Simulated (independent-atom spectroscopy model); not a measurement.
## X-ray reflectivity of SiC / GaN

Model calculation of the specular X-ray reflectivity by Parratt recursion with Névot-Croce roughness and Henke factors; no beam divergence or background; θ is the grazing angle of incidence, not 2θ. Photon energy 10000 eV; layers from the top.

```csv
layer,density (g/cm³),thickness (nm),roughness of its top (nm)
SiC,3.08,2.46,0.64
GaN,6.15,substrate,0.73
```

(θ (°), log₁₀ R): (0.100, -0.01), (0.150, -0.01), (0.200, -0.01), (0.250, -0.04), (0.300, -1.00), (0.350, -1.57), (0.400, -2.02), (0.450, -2.42), (0.500, -2.80), (0.550, -3.18), (0.600, -3.57), (0.650, -3.98), (0.700, -4.38), (0.750, -4.64), (0.800, -4.68), (0.850, -4.62), (0.900, -4.57), (0.950, -4.56), (1.000, -4.57), (1.050, -4.60), (1.100, -4.65), (1.150, -4.73), (1.200, -4.81), (1.250, -4.91), (1.300, -5.02), (1.350, -5.14), (1.400, -5.27), (1.450, -5.42), (1.500, -5.57), (1.550, -5.73), (1.600, -5.90), (1.650, -6.08), (1.700, -6.27), (1.750, -6.47), (1.800, -6.68), (1.850, -6.89), (1.900, -7.11), (1.950, -7.33), (2.000, -7.55), (2.050, -7.76), (2.100, -7.95), (2.150, -8.12), (2.200, -8.27), (2.250, -8.40), (2.300, -8.52), (2.350, -8.64), (2.400, -8.76), (2.450, -8.89)

The reflectivity stays below one half from 0.3° on. Away from its ends the grid shows 1 minimum deeper than 0.02 in log₁₀ R, and log₁₀ R is -8.9 at 2.45°.
